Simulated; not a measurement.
## Two states of FeP

```
Fe P
1.0
     5.13881    2.56940    2.56940
     2.56940    5.13881    2.56940
     2.56940    2.56940    5.13881
Fe P
2 2
Direct
  0.00000 0.00000 0.00000
  0.50000 0.50000 0.50000
  0.25000 0.25000 0.25000
  0.75000 0.75000 0.75000
```

Single point with PBEsol, with U_eff = 6.55 eV on Fe d (all-electron-ortho-atomic projectors). Cutoff 420 eV, PAW datasets, 6×6×6 Γ-centred k mesh, fermi-dirac filling (width 0.1 eV).

State A: Fe1 up, Fe2 up, P3 down, P4 down (collinear spin). State B: Fe1 up, Fe2 down (collinear spin).

Task: Which state is lower, and how do they differ?

Result: State A is lower by 94.4 meV an atom at zero smearing; in free energy at this smearing B lies +93.2 meV an atom from A.

| state | free energy (meV/atom) | largest moment in a small sphere (μB) | net moment (μB/cell) | gap on mesh (eV) | pressure (GPa) | largest force (eV/Å) |
| --- | --- | --- | --- | --- | --- | --- |
| A | 0.0 | 3.42 | 6.26 | metal | -4.2 | 0.16 |
| B | 93.2 | 3.33 | 0.00 | metal | -5.6 | 0.00 |

Origin: a known structure type with other elements, at an estimated volume, so it need not be a known compound. Caveats: the k mesh is coarse if the cell is a metal.

Cost: of two timed runs behind this (inputs of 4 atoms), the shorter needed 91 s of wall time and the longer 8 min, on one thread (processor not recorded). The program was a development build.
